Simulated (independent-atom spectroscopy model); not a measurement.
Simulated survey. Each area is atoms × Dirac-Hartree-Slater cross section × dipole angular factor (unpolarised light) × TPP-2M mean free path, with flat transmission and tabulated elemental binding energies, so there are no chemical shifts. The TPP-2M gap parameter is set to 0, which shortens the paths if the solid is an insulator. Listed are full shells bound by more than 14 eV, with kinetic energy above 150 eV and area above 1 % of the strongest (a doublet is listed only if both partners pass the cuts on binding and kinetic energy, and then whole if its stronger partner passes 1 %); Auger lines and the 2s levels of N, O and F are left out, and shallow levels are bands in real solids. Conditions: photon energy 1486.7 eV, 60° between source and analyser; density 8.654 g/cm³.

Q: Which composition gives this spectrum?

| binding energy (eV) | relative intensity |
| --- | --- |
| 21.3 | 4.9 |
| 37.4 | 1.7 |
| 58.3 | 8.7 |
| 63.7 | 4.5 |
| 97.0 | 4.1 |
| 129.0 | 54.9 |
| 247.4 | 20.5 |
| 265.6 | 9.5 |
| 347.2 | 7.9 |
| 368.3 | 54.2 |
| 374.0 | 37.3 |
| 573.0 | 37.0 |
| 603.8 | 18.0 |
| 719.0 | 12.3 |
| 1083.4 | 100.0 |
| 1110.9 | 65.9 |

In this model the signal per atom, relative to the largest, is 1.00 for the peak at 1083.4, 0.542 for the peak at 368.3.

A. SmAg
B. Sm₃Ag
C. Sm₂Ag
D. SmAg₃

A: A. Assignments: 21.3 Sm 5p, 37.4 Sm 5s, 58.3 Ag 4p3/2, 63.7 Ag 4p1/2, 97.0 Ag 4s, 129.0 Sm 4d, 247.4 Sm 4p3/2, 265.6 Sm 4p1/2, 347.2 Sm 4s, 368.3 Ag 3d5/2, 374.0 Ag 3d3/2, 573.0 Ag 3p3/2, 603.8 Ag 3p1/2, 719.0 Ag 3s, 1083.4 Sm 3d5/2, 1110.9 Sm 3d3/2. Intensity over signal per atom gives Sm 100.0/1.00 ≈ 100, Ag 54.2/0.542 ≈ 100, in the ratio 1 : 1.
